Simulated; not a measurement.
A starting guess for Be:

```xyz
2
Lattice="2.2900 0.0000 0.0000 -1.1450 1.9832 0.0000 0.0000 0.0000 3.5884" Properties=species:S:1:pos:R:3 pbc="T T T"
Be     0.0000     1.3221     2.6913
Be     1.1450     0.6611     0.8971
```

### Question
What pressure does PBE in a plane-wave PAW code find here?

### Answer
-3.5 GPa.

### Question
Cell and atoms are relaxed under the start's symmetry. What changes?

### Answer
The volume shrinks by 2.9 % and the energy changes by -3 meV/atom; space group P6_3/mmc. Structure at the end of this first relaxation, on a 16×16×9 k-mesh:
```xyz
2
Lattice="2.2660 0.0000 0.0000 -1.1330 1.9624 0.0000 0.0000 0.0000 3.5575" Properties=species:S:1:pos:R:3 pbc="T T T"
Be     0.0000     1.3083     2.6681
Be     1.1330     0.6541     0.8894
```

The cell was relaxed with PBE under the symmetry of its start.

Potentials: the later of the program's two PAW sets.
